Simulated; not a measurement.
IrW:
```yaml
crystal:
  lattice:
    - [1.37756, -5.07012, 0.00000]
    - [1.37756, 5.07012, 0.00000]
    - [0.00000, 0.00000, 4.29759]
  atoms:
    - { symbol: W, position: [0.66360, 0.33640, 0.25000] }
    - { symbol: Ir, position: [0.92475, 0.07525, 0.25000] }
    - { symbol: W, position: [0.33640, 0.66360, 0.75000] }
    - { symbol: Ir, position: [0.07525, 0.92475, 0.75000] }
```

Relaxed with PBEsol. Special points in fractions of this cell's reciprocal vectors: Γ (0.000, 0.000, 0.000); Y (-0.500, 0.500, 0.000); C0 (-0.268, 0.732, 0.000); Σ0 (0.268, 0.268, 0.000); Z (0.000, 0.000, 0.500); A0 (0.268, 0.268, 0.500); E0 (-0.268, 0.732, 0.500); T (-0.500, 0.500, 0.500); S (0.000, 0.500, 0.000); R (0.000, 0.500, 0.500).

Problem. List the band energies nearest the Fermi level at these points for DFT-PBEsol with PAW potentials.

Solution. In eV from the Fermi level; about four levels below and three above (degenerate sets whole), none deeper than 8.9 eV; points with the same levels are listed once.

| k | below | above |
|---|---|---|
| Γ | -1.48 -0.90 -0.82 -0.68 | 0.84 1.69 2.33 |
| Y | -1.28 -1.28 -1.21 -1.19 -0.81 | 1.30 2.88 2.97 |
| C0 | -2.26 -1.77 -1.60 -0.71 | 0.40 1.54 2.06 |
| Z | -2.13 -2.13 -0.89 -0.89 | 0.15 0.15 1.39 1.39 |
| A0 | -1.49 -1.49 -0.31 -0.31 | 0.07 0.07 2.49 2.49 |
| T | -1.33 -1.33 -0.88 -0.88 | 2.05 2.05 2.54 2.54 |
| S | -2.26 -2.22 -0.95 -0.86 | 0.53 1.53 1.93 |
| R | -0.48 -0.48 -0.22 -0.22 | 1.86 1.86 3.38 3.38 |

Space group Cmcm. The start of the workflow was typed in or built on a structure type; neither database checked (COD, Materials Project) lists it. COD files the formula under space group No. 51. Its standing as an ambient phase is unchecked. The cell was relaxed with PBEsol under the symmetry of its start; its stability against distortions is not shown here. No spin polarisation was allowed. Spin–orbit coupling is left out wherever it is not named.

Potentials: the earlier of the program's two PAW sets. The files were generated under PBE; for other functionals the program regenerates the frozen cores, and for LDA and PBEsol the local potential too.
